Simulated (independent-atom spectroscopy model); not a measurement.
## X-ray reflectivity of InP / B₄C / Zr / Ga₂O₃ / SrTiO₃

Model calculation of the specular X-ray reflectivity by Parratt recursion with Névot-Croce roughness and Henke factors; no beam divergence or background; θ is the grazing angle of incidence, not 2θ. Photon energy 6930.3 eV; layers from the top.

```
 layer  density (g/cm³)  thickness (nm)  roughness of its top (nm)
   InP              4.1            37.1                       0.39
   B₄C             2.45              24                       0.75
    Zr             6.07            51.5                       0.62
 Ga₂O₃             5.05              23                       0.96
SrTiO₃             5.12       substrate                       0.36
```

```
θ (°)  log₁₀ R
 0.06    -0.02
 0.07    -0.02
 0.08    -0.02
 0.09    -0.03
  0.1    -0.03
 0.11    -0.03
 0.12    -0.04
 0.13    -0.04
 0.14    -0.05
 0.15    -0.05
 0.16    -0.05
 0.17    -0.06
 0.18    -0.06
 0.19    -0.07
  0.2    -0.07
 0.21    -0.08
 0.22    -0.09
 0.23    -0.10
 0.24    -0.11
 0.25    -0.12
 0.26    -0.13
 0.27    -0.14
 0.28    -0.17
 0.29    -0.19
  0.3    -0.22
 0.31    -0.28
 0.32    -0.38
 0.33    -0.57
 0.34    -0.68
 0.35    -0.59
 0.36    -0.86
 0.37    -1.67
 0.38    -0.78
 0.39    -0.66
  0.4    -0.85
 0.41    -1.36
 0.42    -2.73
 0.43    -1.52
 0.44    -1.19
 0.45    -1.12
 0.46    -1.23
 0.47    -1.63
 0.48    -2.11
 0.49    -1.90
  0.5    -1.68
 0.51    -1.52
 0.52    -1.55
 0.53    -1.88
 0.54    -2.66
 0.55    -2.58
 0.56    -2.04
 0.57    -1.74
 0.58    -1.60
 0.59    -1.62
  0.6    -1.81
 0.61    -2.26
 0.62    -3.09
 0.63    -2.85
 0.64    -2.41
 0.65    -2.15
```

The reflectivity stays below one half from 0.32° on. Away from its ends the grid shows 6 minima deeper than 0.02 in log₁₀ R, and log₁₀ R is -2.1 at 0.65°. Above the critical angle this step would barely resolve the fastest fringes.
